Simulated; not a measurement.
The start is a generated cell, InAgTe2 built in the chalcopyrite structure type. A full variable-cell relaxation at zero pressure is run with PBEsol (plane waves to 420 eV, PAW, scalar-relativistic). The first steps use a coarse 5×5×5 k-mesh.

Input geometry:
```yaml
crystal:
  lattice:
    - [-3.24292, 3.24292, 6.39081]
    - [3.24292, -3.24292, 6.39081]
    - [3.24292, 3.24292, -6.39081]
  atoms:
    - { symbol: Ag, position: [0.75000, 0.25000, 0.50000] }
    - { symbol: Ag, position: [0.00000, 0.00000, 0.00000] }
    - { symbol: In, position: [0.25000, 0.75000, 0.50000] }
    - { symbol: In, position: [0.50000, 0.50000, 0.00000] }
    - { symbol: Te, position: [0.13240, 0.12500, 0.50740] }
    - { symbol: Te, position: [0.61760, 0.62500, 0.49260] }
    - { symbol: Te, position: [0.37500, 0.86760, 0.99260] }
    - { symbol: Te, position: [0.87500, 0.38240, 0.00740] }
```

Q: By how much does the energy per atom fall from start to end?

A: 0.02 eV/atom.

Q: How do the shortest distances between atoms change?

A: The closest pairs of elements (up to four, under 3.6 Å), start → end: Ag–Te 2.82 → 2.75 Å; In–Te 2.77 → 2.81 Å.

Q: What does it relax into? Give the structure.

A: 
Space group I-42d (No. 122); a = 6.4339 Å, b = 6.4339 Å, c = 12.7600 Å, α = 90.00°, β = 90.00°, γ = 90.00°

```csv
atom,site,symmetry,x,y,z
Ag,4a,-4..,0.0000,0.0000,0.0000
In,4b,-4..,0.0000,0.0000,0.5000
Te,8d,.2.,0.2500,0.2586,0.3750
```
(The calculation used a cell of 8 atoms; values per cell refer to that cell.)

The space group stays I-42d (No. 122) (the run could not lower it); the end is chalcopyrite type, with 8 atoms in the primitive cell. Final values are on a 7×7×7 k-mesh of the relaxed cell. No spin polarisation in the result.

The run could not lose the symmetry of its start.
